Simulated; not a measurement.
Q: Monolayer Nb$_{2}$H$_{2}$NO$_{2}$ (M2XT2 MXene (fcc sites)-type, P-3m1 in the vacuum cell, 7 atoms) is relaxed with the unnamed program at the PBE level (PAW). What in-plane lattice and thickness result?

A: a = 2.959 Å; 7.60 Å between the outermost nuclei.

Electronic character: metallic. Work function: 2.26 eV. Gap with spin–orbit coupling: none. Highest zone-centre frequency: 102.50 THz. Dynamical stability at Γ: no clearly imaginary mode.

The layer was typed in or built on a layer type; whether it exists free-standing was not checked. The PBE relaxation kept the symmetry of its start. The workflow began spin-polarised and lost its moments. As this level gives no gap, phonon frequencies hold no LO–TO term and depend on the k-mesh and smearing (Fermi–Dirac, 0.1 eV here). Spin–orbit coupling is left out wherever it is not named.

Potentials: the later of the program's two PAW sets.
